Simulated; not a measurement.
AlN (rock salt), relaxed and computed with several functionals (plane waves, PAW).

```
functional  a (Å)  gap (eV)  B₀ by P(V) fit (GPa)
----------  -----  --------  --------------------
PBEsol      4.045      4.55                   263
HSE06       4.030      6.14                   280
PBE         4.071      4.44                   251
r²SCAN      4.038      5.52                   276
```

Not the usual ambient phase: AlN, rock salt. All cells were relaxed under the symmetry of their starts (and spin orders); stability against distortions was not tested throughout.

Potentials: the later of the program's two PAW sets.

The program is a plane-wave DFT code.
